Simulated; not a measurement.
What settings do to one calculation: zincblende alloy of GaAs and InP (1 of 8 As sites, 1 of 8 Ga sites exchanged), 16 atoms with displaced atoms

unnamed code (PAW, plane waves), atoms fixed. The base input:

```yaml
crystal:
  lattice:
    - [11.354882, 0.000000, 0.000000]
    - [0.000000, 5.677441, 0.000000]
    - [0.000000, 0.000000, 5.677441]
  atoms:
    - { symbol: Ga, position: [0.999765, 0.996628, 0.998535] }
    - { symbol: Ga, position: [0.499372, 0.001773, 0.002558] }
    - { symbol: Ga, position: [0.247199, 0.499377, 0.004243] }
    - { symbol: Ga, position: [0.747839, 0.496222, 0.995742] }
    - { symbol: Ga, position: [0.246624, 0.996569, 0.499694] }
    - { symbol: Ga, position: [0.000607, 0.503995, 0.500799] }
    - { symbol: Ga, position: [0.498879, 0.495161, 0.503893] }
    - { symbol: As, position: [0.121195, 0.248239, 0.253550] }
    - { symbol: As, position: [0.625919, 0.247887, 0.256892] }
    - { symbol: As, position: [0.376825, 0.749070, 0.250876] }
    - { symbol: As, position: [0.374146, 0.251029, 0.752454] }
    - { symbol: As, position: [0.875467, 0.247003, 0.753284] }
    - { symbol: As, position: [0.127554, 0.747136, 0.752838] }
    - { symbol: As, position: [0.625351, 0.744161, 0.748942] }
    - { symbol: P, position: [0.873627, 0.751878, 0.247753] }
    - { symbol: In, position: [0.748586, 0.994286, 0.497212] }
  symmetry: { detect: false }
kpoints:
  mp_grid: { grid: [1, 1, 1], shift: [0.25, 0.25, 0.25] }
hamiltonian:
  xc: pbesol
scf:
  occupations: { method: fermi_dirac, width: 0.01 }
output:
  forces: true
  eigenvalues: true
  stress: true
  populations: true
```

Command:

```sh
dft run in.yaml --threads 2 --pin off --max-ram 20900MiB --runs-dir r --events-out ev --progress --plain
```

It converged in 9 iterations and 4.5 s of wall time on 2 threads of an EPYC 7R13 processor, on a host shared with other runs; peak host memory 0.84 GiB; largest force component 1.35 eV/Å, pressure 0.92 GPa. The cutoff was the default, 420 eV. The base isn't a converged reference: it has few k points, and its atoms are unrelaxed. Each run below changes the keys shown and caps the iterations.

| run | changed | ending | iterations | free energy less the base (meV per atom) | rms change of forces (eV/Å) | change of pressure (GPa) | wall time (s, shared host) |
| --- | --- | --- | --- | --- | --- | --- | --- |
| 1 | dr2_threshold 0.001, max_iter 80 | converged | 6 | 0.0 | 0.000 | 0.00 | 4.5 CPU |
| 2 | occupations cold, ecutwfc 240 eV, max_iter 50 | converged | 9 | 1382.5 | 0.059 | 1.43 | 2.3 CPU |
| 3 | max_iter 6, mixing algorithm broyden | not converged | – | – | – | – | – |
| 4 | mixing algorithm broyden, max_iter 90, total_charge 6 | converged | 15 | other zero | 0.398 | 3.83 | 5.6 CPU |
| 5 | dispersion d3bj, max_iter 100 | converged | 9 | other zero | 0.001 | -2.07 | 3.2 CPU |
| 6 | dispersion rvv10, ecutwfc 480 eV, max_iter 90 | refused | – | – | – | – | – |

«Other zero»: another functional, charge or dispersion term moves the zero of energy, so the difference says nothing of accuracy.

Task: Which changes leave the result alone, and which of the same physical model moves the forces most?

Result: The forces move by under 0.002 eV/Å in run 1. Run 2 (occupations cold, ecutwfc 240 eV, max_iter 50) moves them most among the runs with the same functional, charge and dispersion term, by 0.059 eV/Å.

Task: Why did some runs give no result?

Result: - run 3: did not converge after 6 iterations: dr2 = 1.42e-5 (threshold 1.00e-7), under the density mixer `broyden`;
- run 6: inconsistent input (hamiltonian.dispersion, hamiltonian.xc): `dispersion: rvv10` has no transferable b for PBE exchange — Sabatini et al. (2013) fitted b=6.3 to rPW86, and the PBE refits of Peng & Perdew (2017) are task-dependent (b=6.6 S22 / b=10.0 layered). …
